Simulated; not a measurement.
## How far is this Be2BH3 from the hull?

These are results of DFT PBE, scalar-relativistic, plane waves, PAW, not measurements. Settings: cutoff 420 eV, Γ-centred meshes spaced at most about 0.3 Å⁻¹, and about 0.25 Å⁻¹ or finer for metals (2π included), Gaussian smearing. No spin polarisation.

Energies over the elements count from the elements' standard structures at the same level (H₂ as a molecule), with no fitted energy shifts.

These are static total energies at zero pressure. No dispersion correction is applied, so the spacing and binding between layers, chains or molecules are poorly described (B5H9 I4mm). With hydrogen, zero-point motion can shift formation energies by some tens of meV/atom.

The competitors are the elements and 5 reference phases of this chemical system (from databases or known types: B5H9, BH3, Be2B, Be4B, BeH2), relaxed at the same level; some compounds that the Crystallography Open Database lists (B3H4, B3H5, BeB2H8, BeB6H14) aren't among them, so the margin is a lower bound.

The candidate was reached from: CsCu3O2 type (P-3m1).

Space group P-3m1 (No. 164). a = 3.248 Å, b = 3.248 Å, c = 3.934 Å, α = 90.00°, β = 90.00°, γ = 120.00°
```
atom  site  symmetry       x       y       z
  Be    2d       3m. 0.3333  0.6667  0.3714
   B    1b      -3m. 0.0000  0.0000  0.5000
   H    3e     .2/m. 0.5000  0.5000  0.0000
```

The lowest competing mixture at this composition:

```tsv
phase	space group	source	share of atoms	ΔE_f (eV/atom)
Be4B	P4/nmm (No. 129)	Materials Project	0.2381	-0.016
B5H9	I4mm (No. 107)	COD	0.3333	-0.055
BeH2	Ibam (No. 72)	Materials Project	0.4286	-0.053
```

Task: What are the hull's energy here, the candidate's formation energy and its margin?

Result: The hull lies at -0.045 eV/atom, the weighted sum of the last column. The candidate has 0.648 eV/atom, which is at least 0.69 eV/atom above it. The candidate matches no cell in the subsets of the Crystallography Open Database and the Materials Project at hand. A phase this far over the hull is unlikely to be made.
